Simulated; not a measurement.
# Sn2SeS (P4/mmm) at 3 levels of theory

One geometry, relaxed with PBE; plane waves with PAW potentials, scalar-relativistic. No spin polarisation. Gaps are the least over mesh and band path; pressure is positive in compression.

```
Sn Se S
1.0
     4.21382    0.00000    0.00000
     0.00000    4.21382    0.00000
     0.00000    0.00000    5.96228
Sn Se S
2 1 1
Direct
  0.00000 0.00000 0.00000
  0.50000 0.50000 0.50000
  0.00000 0.00000 0.50000
  0.50000 0.50000 0.00000
```

```tsv
level	cutoff (eV)	k mesh	gap (eV)	pressure (GPa)
PBE	420	8×8×6	0.01	0.0
r2SCAN	500	8×8×6	0	-1.1
PBEsol	420	8×8×6	0	-2.9
```

The smearing is narrow for a metal on this mesh.

Another cell of Sn2SeS relaxed alike, in Cm, lies 25 meV/atom lower, so this cell isn't the stable form at this level.

The structure comes from a generated guess; another structure or a mixture of phases may lie lower.

Run times: 5 of the runs behind this (inputs of 4 atoms) needed 26 s to 3.2 min of wall time each (median 31 s), on one thread of Intel Xeon 6975P-C (Granite Rapids). The hosts were shared, so the times are rough. The program was a development build.
